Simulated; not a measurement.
**Mn₂AgAu₂: settings compared**

The command:

```bash
dft run input.yaml --threads 1 --pin off --max-ram 2560MiB --backend cpu --events-out ev --progress --plain --runs-dir out
```

The input file (plane waves):

```yaml
crystal:
  lattice:
    - [7.012855, 0.0, 0.0]
    - [0.0, 7.012855, 0.0]
    - [0.0, 0.0, 3.344097]
  atoms:
    - { symbol: Ag, position: [0.0, 0.0, 0.0] }
    - { symbol: Ag, position: [0.5, 0.5, 0.0] }
    - { symbol: Mn, position: [0.1703, 0.6703, 0.5] }
    - { symbol: Mn, position: [0.3297, 0.1703, 0.5] }
    - { symbol: Mn, position: [0.8297, 0.3297, 0.5] }
    - { symbol: Mn, position: [0.6703, 0.8297, 0.5] }
    - { symbol: Au, position: [0.3717, 0.8717, 0.0] }
    - { symbol: Au, position: [0.1283, 0.3717, 0.0] }
    - { symbol: Au, position: [0.6283, 0.1283, 0.0] }
    - { symbol: Au, position: [0.8717, 0.6283, 0.0] }
  symmetry: { tolerance: 0.0003 }
kpoints:
  mp_grid: { grid: [3, 3, 5], shift: [0, 0, 0] }
magnetization:
  spin_polarized: false
scf:
  occupations: { method: cold, width: 0.0787 }
hamiltonian:
  pseudopotentials: { kind: paw }
  xc: r2scan
basis:
  ecutwfc: 500
output:
  forces: true
  stress: true
  eigenvalues: true
```

Origin of the cell: a known structure type with other elements, at an estimated volume, so it need not be a known compound.

Output of this run (shortened):

```
Pseudopotentials: kind: paw
Pseudopotential: Ag, paw, valence charge 19, recommended cutoff 500 eV (meta_gga), Ag.paw
Pseudopotential: Mn, paw, valence charge 15, recommended cutoff 500 eV (meta_gga), Mn.paw
Pseudopotential: Au, paw, valence charge 19, recommended cutoff 500 eV (meta_gga), Au.paw
Functional definition: r2SCAN
  exchange = r2scan_x(k0 = k0, k1 = k1, a1 = a1)
  correlation = r2scan_c
Crystal: 10 atoms, lattice volume = 164.463 Å³
Basis set: ecut = 500 eV, 4169 PW (Γ), exchange–correlation on 216×216×100 points (64 copies of the dense FFT grid, shifted against one another)
Bands: 105, of which v1, the nominal top of the filled ones, is band 87 counted from 1 (86 counted from 0)
Symmetry: 16 space group operations
[… 11 lines left out …]
Initial density: superposition of atomic densities (neutral atoms: chi_scale 0, normalization atom), corrected by the library's trained network
Functional: x = r2scan, c = r2scan; τ floored in thin density (d = 2e-4 eV/Å³)
SCF iter   1: F=—  HF=-83466.312082 eV  Δρ=2.96e-2  dr2=1.46e0  dr2_τ=1.53e-1  defer=14
SCF iter   2: F=—  HF=-83466.580586 eV  S|Δr|=    0.00e0  Δρ=3.80e-2  dr2=1.89e0  dr2_τ=5.88e-2  defer=58
SCF iter   3: F=—  HF=-83466.422147 eV  S|Δr|=    0.00e0  Δρ=1.36e-2  dr2=1.13e-1  dr2_τ=6.29e-3  defer=58
SCF iter   4: F=—  HF=-83466.456406 eV  S|Δr|=    0.00e0  Δρ=9.91e-3  dr2=4.89e-2  dr2_τ=2.31e-3  defer=59
SCF iter   5: F=—  HF=-83466.473810 eV  S|Δr|=    0.00e0  Δρ=3.82e-3  dr2=5.15e-3  dr2_τ=9.43e-4  defer=58
[… 4 lines left out …]
SCF iter  10: F=—  HF=-83466.480785 eV  S|Δr|=    0.00e0  Δρ=4.46e-5  dr2=9.65e-7  dr2_τ=6.14e-8  defer=58
SCF iter  11: F=—  HF=-83466.480787 eV  S|Δr|=    0.00e0  Δρ=4.09e-5  dr2=2.12e-6  dr2_τ=4.66e-8  defer=58
SCF iter  12: F=—  HF=-83466.480787 eV  S|Δr|=    0.00e0  Δρ=1.62e-5  dr2=1.30e-7  dr2_τ=9.92e-9  defer=58
SCF iter  13: F=—  HF=-83466.480787 eV  S|Δr|=    0.00e0  Δρ=1.11e-5  dr2=1.43e-7  dr2_τ=4.08e-9
SCF iter  14: F=-83466.480787 eV  HF=-83466.480787 eV  S|Δr|=    0.00e0  Δρ=4.61e-6  dr2=1.53e-8  dr2_τ=1.57e-9
SCF 1 converged in 14 iterations: F = -83466.480787 eV  dr2 = 1.53e-8
SCF converged after 14 iterations
Stability not checked: this state was not tested for a lower state beside it, because cold or Methfessel-Paxton smearing, or corrected tetrahedra, fill the levels in a way that the test cannot read (fill_not_monotonic; […]
Free energy (F): -83466.480787 eV
Harris-Foulkes:  -83466.480787 eV  (|F-HF|=8.54e-9)
Internal energy: -83466.494559 eV  (E = F + TS)
E sigma→0 (E₀):  -83466.485378 eV
Entropy (-TS):   0.013772 eV (1.377 meV/atom)
Fermi energy:    17.099408 eV
--- Per-component energies (eV) ---
  E_band       = -2583.173811
  E_kinetic    = 4692.908820
  E_local      = -19682.840585  (includes V_loc(G=0)·N_el)
  E_nonlocal   = 1434.732413
  E_hartree    = 8407.255336
  E_xc         = -1664.936939
  E_vxc        = -2395.529783  (∫ρ·V_xc dr)
  E_paw        = -52006.385676  (= ΣΔE_a)
  E_vpaw       = -3613.267615  (= ΣTr[D̂ρ^β])
  E_aug_tail   = 0.003113  (compensation charges beyond the density's cutoff)
  E_vtau       = 166.312950  (kinetic-family band-sum trace: ∫τ·v_τ [+ j·A + Jᵃ·Aᵃ] dr)
  E_ewald      = -24644.374953
  E_core_change = -2.856089  (= ΣΔE_core)
  E_smearing   = 0.013772  (= −TS)
  Σ components = -83466.480787   (vs F -83466.480787, Δ=0.00e0)
--- Forces (eV/Å), atoms counted from 1 ---
[… 5 lines left out …]
  atom   6  Mn    -0.338682     0.338682     0.000000
  atom   7  Au    -0.795599    -0.795599     0.000000
  atom   8  Au     0.795599    -0.795599     0.000000
  atom   9  Au     0.795599     0.795599     0.000000
  atom  10  Au    -0.795599     0.795599     0.000000
  max |Σ_I F_I| component: 4.44e-16 eV/Å
--- Stress (GPa, compression-positive) ---
       -2.040143       0.000000       0.000000
        0.000000      -2.040143       0.000000
        0.000000       0.000000     -12.826634
  P = ⅓ Tr σ = -5.6356 GPa (-56.356 kbar)
```

The same input was run again with these changes:

1. `total_charge` default → -1
2. `scf.occupations.width` 0.0787 → default; `scf.occupations.method` cold → tetrahedron_uncorrected
3. `kpoints.mp_grid.shift` [0, 0, 0] → [0.5, 0.5, 0.5]; `scf.occupations.method` cold → fermi_dirac; `scf.occupations.width` 0.0787 → 0.15
4. `magnetization.spin_polarized` misspelt as spin_polarizeds; `scf.max_iter` default → 60; typed moments: none

```csv
run,end,SCF iterations,P (GPa),max force component (eV/Å),moment (μB),ΔE(σ→0) (meV/atom)
base,converged,14,-5.64,0.796,–,0
1,converged,14,–,0.837,–,–
2,converged,12,-5.57,0.802,–,1.79
3,converged,14,-4.66,0.921,–,-6.86
4,input refused,0,–,–,–,–
```

Energies are compared only where functional, datasets, charge and starting cell are the same.

Caveats of the base run: no spin polarisation, so a magnetic state may lie lower; no spin-orbit coupling, though heavy elements are present; the k mesh is coarse if the cell is a metal.

Run 1: charged cell with a uniform background, whose pressure depends on convention.

Time of the base run: 39 s on 1 thread of Arm Neoverse V1 (shared host), peak memory 0.81 GiB, from the program's own first density.
